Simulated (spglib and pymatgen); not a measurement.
**PbSe in Cmcm**

Space group Cmcm (No. 63); a = 4.310 Å, b = 12.268 Å, c = 4.450 Å, α = β = γ = 90.00°

| atom | site | symmetry | x | y | z |
|---|---|---|---|---|---|
| Pb | 4c | m2m | 0.0000 | 0.6318 | 0.2500 |
| Se | 4c | m2m | 0.0000 | 0.1387 | 0.7500 |

Question: Generate every atomic position in the conventional cell.

Answer: 8 atoms, in fractional coordinates:

| atom | x | y | z |
|---|---|---|---|
| Pb | 0.0000 | 0.3682 | 0.7500 |
| Pb | 0.0000 | 0.6318 | 0.2500 |
| Pb | 0.5000 | 0.1318 | 0.2500 |
| Pb | 0.5000 | 0.8682 | 0.7500 |
| Se | 0.0000 | 0.1387 | 0.7500 |
| Se | 0.0000 | 0.8613 | 0.2500 |
| Se | 0.5000 | 0.3613 | 0.2500 |
| Se | 0.5000 | 0.6387 | 0.7500 |

Structure: Materials Project mp-1063670, relaxed with DFT. Worked out with spglib and pymatgen to 0.01 Å.
